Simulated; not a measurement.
A starting guess for CeTaN3:

```xyz
10
Lattice="2.9087 1.6794 4.7484 -2.9087 1.6794 4.7484 0.0000 -3.3587 4.7484" Properties=species:S:1:pos:R:3 pbc="T T T"
Ce     0.0000     0.0000     7.6321
Ce     0.0000     0.0000     0.5095
Ta     0.0000     0.0000    11.1665
Ta     0.0000     0.0000     4.0439
N     -0.2968    -1.6841     3.1436
N      1.6069     0.5850     3.1436
N     -1.3101     1.0991     3.1436
N     -1.5986    -0.5803     5.5178
N      0.2968     1.6746     5.5178
N      1.3018    -1.0943     5.5178
```

Spin-polarised; directions of the starting spins, atom by atom: ↑ ↑ 0 0 0 0 0 0 0 0.

**Question.** What pressure and largest force component does plane-wave PAW r²SCAN find here?

**Answer.** -10.8 GPa and 1.98 eV/Å.

**Question.** Cell and atoms are relaxed under the start's symmetry. What changes?

**Answer.** The volume shrinks by 7.6 % and the energy changes by -181 meV/atom; space group R3c. Structure at the end of this first relaxation, on a coarse k-mesh:
```xyz
10
Lattice="2.8265 1.6319 4.6475 -2.8265 1.6319 4.6475 0.0000 -3.2638 4.6475" Properties=species:S:1:pos:R:3 pbc="T T T"
Ce     0.0000     0.0000     7.3325
Ce     0.0000     0.0000     0.3612
Ta     0.0000     0.0000    11.0058
Ta     0.0000     0.0000     4.0345
N     -0.5231    -1.6847     3.0972
N      1.7206     0.3893     3.0972
N     -1.1974     1.2954     3.0972
N     -1.6291    -0.3365     5.4210
N      0.5231     1.5791     5.4210
N      1.1060    -1.2426     5.4210
```

The start of the workflow was typed in or built on a structure type; neither database checked (COD, Materials Project) lists it. Whether it is the stable phase at ambient conditions was not checked. The r²SCAN relaxation kept the symmetry of its start; its stability against distortions is not shown here. The workflow began spin-polarised and lost its moments. The 4f shell is in the valence. No Hubbard U is applied. Spin–orbit coupling is left out wherever it is not named.

Potentials: the earlier of the program's two PAW sets. The files were generated under PBE; for other functionals the program regenerates the frozen cores, and for LDA and PBEsol the local potential too.
